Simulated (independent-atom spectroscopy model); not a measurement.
**CeMgPt: microprobe k-ratios**

Material: CeMgPt, density 8.767 g/cm³ (from a cell in the Crystallography Open Database). k-ratios are calculated against notional pure-element standards by Monte Carlo with 8000 tracks; absorption is included, secondary fluorescence is not, and H to Be give no line.

Beam 10 keV at normal incidence, take-off angle 40°.

```csv
line,mass share (%),k-ratio,k / mass fraction,escaping fraction,mean depth (nm)
Ce Lα,39.0,0.386,0.99,0.95,75
Mg Kα,6.8,0.0608,0.90,0.57,110
Pt Mα,54.3,0.469,0.86,0.80,110
```

Run: 0.34 s of CPU time on 1 thread of Intel(R) Xeon(R) Processor @ 2.60GHz (shared host), peak memory 0.87 GiB. The time includes the standards where they had not yet been cached.
